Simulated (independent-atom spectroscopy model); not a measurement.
**X-ray reflectivity of NbN / GaN**

Calculated: specular X-ray reflectivity by Parratt recursion with Névot-Croce roughness and Henke factors; no beam divergence or background; θ is the grazing angle of incidence, not 2θ. Photon energy 6930.3 eV; layers from the top.

```tsv
layer	density (g/cm³)	thickness (nm)	roughness of its top (nm)
NbN	7.79	7.77	0.99
GaN	6.15	substrate	0.35
```

(θ (°), log₁₀ R): (0.100, -0.01), (0.150, -0.02), (0.200, -0.03), (0.250, -0.04), (0.300, -0.06), (0.350, -0.08), (0.400, -0.24), (0.450, -0.53), (0.500, -0.78), (0.550, -1.05), (0.600, -1.35), (0.650, -1.68), (0.700, -2.05), (0.750, -2.44), (0.800, -2.76), (0.850, -2.88), (0.900, -2.87), (0.950, -2.86), (1.000, -2.88), (1.050, -2.95), (1.100, -3.07), (1.150, -3.23), (1.200, -3.45), (1.250, -3.74), (1.300, -4.12), (1.350, -4.69), (1.400, -5.52), (1.450, -5.20), (1.500, -4.76), (1.550, -4.56), (1.600, -4.48), (1.650, -4.48), (1.700, -4.54), (1.750, -4.65), (1.800, -4.80), (1.850, -5.00), (1.900, -5.25), (1.950, -5.51), (2.000, -5.72), (2.050, -5.78)

The reflectivity stays below one half from 0.45° on. Away from its ends the grid shows 2 minima deeper than 0.02 in log₁₀ R, and log₁₀ R is -5.8 at 2.05°.
